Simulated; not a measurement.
# CaTiO3: computed property card

CaTiO3:
```cif
data_CaO3Ti
_chemical_formula_sum 'Ca1 Ti1 O3'
_space_group_name_H-M_alt 'Pm-3m'
_space_group_IT_number 221
_space_group_name_Hall '-P 4 2 3'
_cell_length_a 3.88212
_cell_length_b 3.88212
_cell_length_c 3.88212
_cell_angle_alpha 90.000
_cell_angle_beta 90.000
_cell_angle_gamma 90.000
loop_
_atom_site_label
_atom_site_type_symbol
_atom_site_symmetry_multiplicity
_atom_site_Wyckoff_symbol
_atom_site_fract_x
_atom_site_fract_y
_atom_site_fract_z
_atom_site_occupancy
Ca1 Ca 1 b 0.50000 0.50000 0.50000 1
Ti1 Ti 1 a 0.00000 0.00000 0.00000 1
O1 O 3 d 0.00000 0.00000 0.50000 1
```

Space group Pm-3m (No. 221), cubic perovskite; conventional cell a = 3.882 Å, b = 3.882 Å, c = 3.882 Å, α = 90.00°, β = 90.00°, γ = 90.00°.

Method: the unnamed program at the PBE level (PAW). The cell and atoms are relaxed at this level. Other levels are named where they apply.

### Cell and energy

* **Volume per atom**: 11.70 Å³
* **Density**: 3.86 g/cm³
* **Formation energy from the elements (no fitted shifts)**: -3062 meV/atom

### Electronic structure

Band gap: 1.89 eV (indirect)
Valence-band maximum: at R
Conduction-band minimum: at Γ
Smallest direct gap on the standard path: 2.35 eV
Electron effective mass, band 1 of 3 at the edge: 5.9 along [100], 0.86 along [110], 0.67 along [111] (mₑ)
Electron effective mass, band 2 of 3 at the edge: 0.39 along [100], 0.62 along [110], 0.52 along [111] (mₑ)
Electron effective mass, band 3 of 3 at the edge: 0.39 along [100], 0.39 along [110], 0.52 along [111] (mₑ)

### Mechanics

* **Bulk modulus (Birch–Murnaghan fit)**: 1760 kbar
* **Pressure derivative B′**: 4.3

The workflow started from an entry of the Crystallography Open Database (COD), which files this formula under 5 space groups. Its standing as an ambient phase is unchecked. Symmetry was held in the PBE relaxation; whether a distortion lowers the energy is not shown. No spin polarisation was allowed. The references are the lowest solids computed at this level, not always the standard phases (solids in place of the gases).

Potentials: the later of the program's two PAW sets.
